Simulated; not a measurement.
Rb$_{2}$NaPdF$_{6}$:
```
CELL_PARAMETERS angstrom
     -2.97793     2.97793     4.40376
      2.97793    -2.97793     4.40376
      2.97793     2.97793    -4.40376
ATOMIC_POSITIONS crystal
  Rb 0.75000 0.25000 0.50000
  Rb 0.25000 0.75000 0.50000
  Na 0.50000 0.50000 0.00000
  Pd 0.00000 0.00000 0.00000
  F  0.23311 0.23311 0.46622
  F  0.76689 0.76689 0.53378
  F  0.23311 0.76689 0.00000
  F  0.76689 0.23311 0.00000
  F  0.24728 0.24728 0.00000
  F  0.75272 0.75272 0.00000
```
The run is spin-polarised.

This is the r²SCAN-relaxed structure.

All from the unnamed program at the r²SCAN level (PAW), unless another level is named. Give the Bader charges.

Rb +0.91, Na +0.90, Pd +1.59, F -0.77 to -0.69 e.

Space group I4/mmm. The first step of the workflow began from a Materials Project structure, measured or hypothetical; the Crystallography Open Database copy checked does not list it. Whether it is the stable phase at ambient conditions was not checked. The cell was relaxed with r²SCAN under the symmetry of its start; whether a distortion lowers the energy is not shown. Spin order of the final state: ferromagnetic, chosen from 4 collinear starts compared on coarse meshes (ties went to the first, and starts can fall back to one state), not a proven ground state. Other orbital occupations within this spin state were not tried. No Hubbard U is applied.

Potentials: the later of the program's two PAW sets.
